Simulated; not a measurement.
BaHfO3 (cubic perovskite). The slice is one period of a {100} plane (indices of the conventional cell) through atoms, with edges u (4.21 Å) and v (4.21 Å, at 90° to u); positions are given as fractions (u, v). Atoms: Hf at (0.00, 0.50); O at (0.00, 0.00); O at (0.50, 0.50).

All values below come from PBE (plane waves to 420 eV, PAW, scalar-relativistic). k mesh 8×8×8. Near the nuclei the fields are pseudised (PAW); where an atom keeps semicore shells as valence, they peak there. BaHfO3 is run without spin polarisation. BaHfO3 was relaxed with its symmetry unable to fall. Spin-orbit coupling is left out, though Hf is heavy. The relaxation of BaHfO3 began in P4mm and ended in this group.

```
|259741000000000000014795|
|456531000000000000013565|
|444310000000000000001344|
|222100000000000000000122|
|110000000000000000000001|
|000000000000100000000000|
|000000000011211000000000|
|000000000134443100000000|
|000000001357875310000000|
|000000002469996420000000|
|000000012455455421000000|
|000000012442024421000000|
|000000012455455421000000|
|000000002469996420000000|
|000000001357875310000000|
|000000000134443100000000|
|000000000011211000000000|
|000000000000100000000000|
|110000000000000000000001|
|222100000000000000000122|
|444310000000000000001344|
|456531000000000000013565|
|259741000000000000014795|
|049842100000000000124894|
```
Scale: ten equal steps from 0.000 (start of '0') to 0.259 (end of '9'), in the order '0123456789'. Values: density of the highest valence band (whole band, smooth part) in e/Å³. The map has 24 points along u (one character each, u = 0 at the left) and 24 along v (v = 0 in the bottom row). 

**Question.** Around which element is the density of the highest valence band (whole band, smooth part) largest on this plane?

**Answer.** O. Mean over a disc round each atom, of radius 0.45 times the shortest bond: O 0.101, Hf 0.005 e/Å³.
